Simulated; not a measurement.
## Stress against strain in In$_{2}$Au

```xyz
3
Lattice="0.0000 3.2510 3.2510 3.2510 0.0000 3.2510 3.2510 3.2510 0.0000" Properties=species:S:1:pos:R:3 pbc="T T T"
In    1.6255    1.6255    1.6255
In    4.8765    4.8765    4.8765
Au    0.0000    0.0000    0.0000
```

Atoms are numbered in the order listed.

Conventional cell: a = 6.502 Å, b = 6.502 Å, c = 6.502 Å, α = 90.00°, β = 90.00°, γ = 90.00°. In (atom 1) is surrounded by 4 Au at 2.82 Å. Au (atom 3) is surrounded by 8 In at 2.82 Å.

The cell is COD entry 9009001, as deposited and not checked against the literature; nothing was relaxed.

No spin–orbit coupling, which matters for the heavy atoms here.

The calculation used an electronic-structure code, DFT, LDA, all-electron LAPW, scalar-relativistic.

Sampling and basis: a Γ-centred 10×10×10 k mesh, Fermi–Dirac smearing of 0.05 eV, basis error target 0.5 meV/atom, no spin polarisation.

The strain is applied along the Cartesian axes of the cell as listed (the other components stay zero). Fractional coordinates are held (clamped ions).

σ is the change of stress from the unstrained cell, whose pressure is -1.32 GPa (positive in compression); in σ tension is positive, so slopes are stress–strain coefficients at that pressure. In a metal the k mesh adds noise.

Only quantities that a quadratic follows smoothly over the whole series are listed; rougher ones are left out.

```
εxx = εyy  σzz (GPa)  σxx (GPa)
  -0.0200      -2.72      -3.39
  -0.0100      -1.23      -1.58
   0.0000       0.00       0.00
   0.0200       2.07       2.58
```

Q: Fit the series and read off the stiffness at zero strain.

A: Least-squares fits y = p0 + p1 x + p2 x² to the rows give σzz (GPa): p1 = 119, p2 = -860; σxx (GPa): p1 = 149, p2 = -1000. So 2 C12 = 119 GPa and C11 + C12 = 149 GPa.

Q: One run, at εxx = εyy = 0.0100, is withheld. Predict its row.

A: The fits give 1.13, 1.39; the run gave 1.07, 1.38.

Timing: 5 timed runs behind this (inputs of 3 atoms) took 99 s to 2.4 min of wall time each (median 2.1 min), on one thread of Arm Neoverse V1. Launch command: `dft run input.yaml --threads 1 --pin off --max-ram 4096MiB --backend cpu --events-out ev --progress --plain --runs-dir out`. The hosts were shared, and the program was a development build.
